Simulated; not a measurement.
FeBiO₃ in space group R3c (No. 161; Bi on 6a, Fe on 6a, O on 18b) at seven volumes, DFT-PBEsol with PAW potentials, shape and atoms relaxed at each. One row is withheld.

```
V (Å³/atom)  P (GPa)  gap on the k-mesh (eV)
-----------  -------  ----------------------
11.018         12.98                    0.37
11.381          7.92                    0.57
11.744          3.61                    0.74
12.107          0.01                    0.86
12.471             ?                       ?
12.834         -5.23                    1.02
13.197         -6.91                    1.06
```

Problem. Fit the shown pressures and predict the withheld one.

Solution. Third-order Birch–Murnaghan: P = (3/2)B₀(x^(7/2) − x^(5/2))[1 + (3/4)(B′ − 4)(x − 1)] with x = (V₀/V)^(2/3). Least squares on the six rows gives V₀ = 12.115 Å³/atom, B₀ = 104.7 GPa, B′ = 5.74. At V = 12.471, x = 0.9809 and P = -2.79 GPa. The run itself gave -2.92 GPa.

Problem. Do the same for the gap.

Solution. A parabola in y = ln(V/V₀) gives E_g = 0.86 + (3.7)y + (-16)y² eV; at y = 0.0290 that is 0.96 eV. The run gave 0.96 eV.

The PBEsol relaxation kept the symmetry of its start, as lowered by the spin order. Magnetic state: antiferromagnetic, the lower of 2 collinear starts (ferromagnetic and antiferromagnetic), not a proven ground state. Textbook magnetic order: antiferromagnetic. No Hubbard U is applied. Scalar-relativistic: spin–orbit coupling is off unless named, which matters more the heavier the elements.

Potentials: the later of the program's two PAW sets.
